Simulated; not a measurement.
# Is this La₂TaO₂ stable against decomposition?

The calculation used an electronic-structure code, DFT PBE, scalar-relativistic, plane waves, PAW. Settings: cutoff 420 eV, Γ-centred meshes spaced at most about 0.3 Å⁻¹, and about 0.25 Å⁻¹ or finer for metals (2π included), Gaussian smearing. No spin polarisation.

The zero of energy is the elements' standard structures at the same level (O₂ as a molecule); no fitted shifts are applied.

All energies are static (0 K, no zero-point motion). Spin–orbit coupling, which can matter for Ta, is left out. In La2TaO2 P-3m1 an odd number of electrons in the primitive cell allows no gap without spin; a larger cell or a magnetic state could open one. A magnetic state wasn't ruled out in cells without spin, among them La2TaO2 P-3m1.

The competitors are the elements and 13 reference phases of this chemical system (from databases or known types, among them La2O3, La3TaO7, LaO, LaO2, LaTa7O19, LaTaO4, Ta2O3, Ta2O5), relaxed at the same level; some compounds that the Crystallography Open Database lists (LaTa3O9, Ta2O, Ta3O8) aren't among them, so the margin is a lower bound.

The candidate was reached from: Li2MnO2 type (P-3m1).

```xyz
5
Lattice="3.7975 0.0000 0.0000 -1.8987 3.2887 0.0000 0.0000 0.0000 7.8693" Properties=species:S:1:pos:R:3 pbc="T T T"
La    1.8987    1.0962    2.1544
La    0.0000    2.1925    5.7149
Ta    0.0000    0.0000    0.0000
O     0.0000    2.1925    0.6462
O     1.8987    1.0962    7.2231
```

Q: Where does it stand against these competitors?

A: Not stable. Its formation energy is -1.456 eV/atom. The lowest competing mixture at this composition is this:

```csv
phase,space group,source,share of atoms,ΔE_f (eV/atom)
La,-,element,0.1333,0.000
Ta,-,element,0.2000,-0.0011
La2O3,Ia-3 (No. 206),COD,0.6667,-3.419
```

The lowest database cell of Ta (-0.0011) lies slightly below the reference, hence the non-zero entry.

The mixture lies at -2.280 eV/atom, and the candidate lies at least 0.82 eV/atom above it. The candidate matches no cell in the subsets of the Crystallography Open Database and the Materials Project at hand. The margin is far too high for a likely synthesis.
